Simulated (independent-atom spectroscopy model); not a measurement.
## X-ray reflectivity of Sn / SiO₂

Simulated: specular X-ray reflectivity by Parratt recursion with Névot-Croce roughness and Henke factors; no beam divergence or background; θ is the grazing angle of incidence, not 2θ. Photon energy 17479.3 eV; layers from the top.

```tsv
layer	density (g/cm³)	thickness (nm)	roughness of its top (nm)
Sn	6.33	4.52	0.48
SiO₂	2.2	substrate	0.43
```

```
θ (°)  log₁₀ R
  0.1    -0.11
 0.15    -0.72
  0.2    -1.12
 0.25    -1.50
  0.3    -1.92
 0.35    -2.40
  0.4    -3.01
 0.45    -3.83
  0.5    -4.10
 0.55    -3.76
  0.6    -3.65
 0.65    -3.69
  0.7    -3.84
 0.75    -4.10
  0.8    -4.48
 0.85    -5.05
  0.9    -5.96
 0.95    -5.78
    1    -5.38
 1.05    -5.26
  1.1    -5.30
 1.15    -5.46
  1.2    -5.72
 1.25    -6.12
  1.3    -6.76
 1.35    -8.21
  1.4    -7.42
 1.45    -6.98
  1.5    -6.88
 1.55    -6.93
  1.6    -7.11
 1.65    -7.40
  1.7    -7.83
 1.75    -8.51
```

The reflectivity stays below one half from 0.15° on. Away from its ends the grid shows 3 minima deeper than 0.02 in log₁₀ R, and log₁₀ R is -8.5 at 1.75°.
